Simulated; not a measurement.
TiPbO3:
```
CELL_PARAMETERS angstrom
      3.91928     0.00000     0.00000
      0.00000     3.91928     0.00000
      0.00000     0.00000     3.91928
ATOMIC_POSITIONS crystal
  Pb 0.00000 0.00000 0.00000
  Ti 0.50000 0.50000 0.50000
  O  0.00000 0.50000 0.50000
  O  0.50000 0.50000 0.00000
  O  0.50000 0.00000 0.50000
```

x, y and z are the axes in which the lattice vectors are written.

Give the high-frequency dielectric tensor and the Born effective charge tensors of the independent atoms from DFPT, DFT-PBEsol with PAW potentials.


ε∞:
```
8.60  0.00  0.00
0.00  8.60  0.00
0.00  0.00  8.60
```
Z* of atom 1 (Pb), rows: field, columns: displacement, in e:
```
3.90  0.00  0.00
0.00  3.90  0.00
0.00  0.00  3.90
```
Z* of atom 2 (Ti), rows: field, columns: displacement, in e:
```
7.21  0.00  0.00
0.00  7.21  0.00
0.00  0.00  7.21
```
Z* of atom 3 (O), rows: field, columns: displacement, in e:
```
-5.93   0.00   0.00
 0.00  -2.59   0.00
 0.00   0.00  -2.59
```

Space group Pm-3m (cubic perovskite). This is a known high-temperature phase of the composition, computed here at zero pressure and temperature. The PBEsol relaxation kept the symmetry of its start; whether a distortion lowers the energy is not shown. No spin polarisation was allowed. Scalar-relativistic: spin–orbit coupling is off unless named, which matters more the heavier the elements.

Potentials: the later of the program's two PAW sets.
